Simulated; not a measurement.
With r²SCAN in a plane-wave PAW code, BaCu2S2 in the tetragonal phase (I4/mmm; Ba on 2a, Cu on 4d, S on 4e) relaxes to a = 3.888 Å, c = 12.641 Å. Ba has 8 nearest neighbours from 3.27 Å (cubic); Cu has 4 nearest neighbours from 2.39 Å (tetrahedral). Its formation energy from the elements is -1.11 eV/atom, with no fitted shifts.

The Kohn–Sham gap is 0.74 eV (direct). The valence maximum lies at Γ and the conduction minimum at Γ. The electron mass is 0.20, 0.20, 2.1 mₑ (principal values).

The bulk modulus is 72.3 GPa. Bader charges are Ba +1.42, Cu +0.45, S -1.16 e.

The first step of the workflow began from a Materials Project structure, measured or hypothetical; the Crystallography Open Database copy checked does not list it. COD files the formula under space group No. 33, 62. Whether it is the stable phase at ambient conditions was not checked. The cell was relaxed with r²SCAN under the symmetry of its start; its stability against distortions is not shown here. The run is not spin-polarised. The references are the lowest solids computed at this level, not always the standard phases. Scalar-relativistic: spin–orbit coupling is off unless named, which matters more the heavier the elements.

Potentials: the later of the program's two PAW sets.
